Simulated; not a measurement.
A starting guess for RuW:

```
CELL_PARAMETERS angstrom
      2.81160     0.00000     0.00000
      0.00000     2.81160     0.00000
      0.00000     0.00000     3.68520
ATOMIC_POSITIONS crystal
  Ru 0.50000 0.50000 0.50000
  W  0.00000 0.00000 0.00000
```

**Question.** What pressure does DFT-r²SCAN with PAW potentials find here?

**Answer.** 4.4 GPa.

**Question.** Cell and atoms are relaxed under the start's symmetry. What changes?

**Answer.** The volume grows by 1.2 % and the energy changes by -14 meV/atom; space group P4/mmm. Structure at the end of this first relaxation, on a coarse k-mesh:
```
CELL_PARAMETERS angstrom
      2.77720     0.00000     0.00000
      0.00000     2.77720     0.00000
      0.00000     0.00000     3.82072
ATOMIC_POSITIONS crystal
  Ru 0.50000 0.50000 0.50000
  W  0.00000 0.00000 0.00000
```

The cell is a constructed one: a structure type filled with these elements; neither database checked (COD, Materials Project) lists it. Its standing as an ambient phase is unchecked. Symmetry was held in the r²SCAN relaxation; whether a distortion lowers the energy is not shown. No spin polarisation was allowed. Scalar-relativistic: spin–orbit coupling is off unless named, which matters more the heavier the elements.

Potentials: the earlier of the program's two PAW sets. The files were generated under PBE; for other functionals the program regenerates the frozen cores, and for LDA and PBEsol the local potential too.
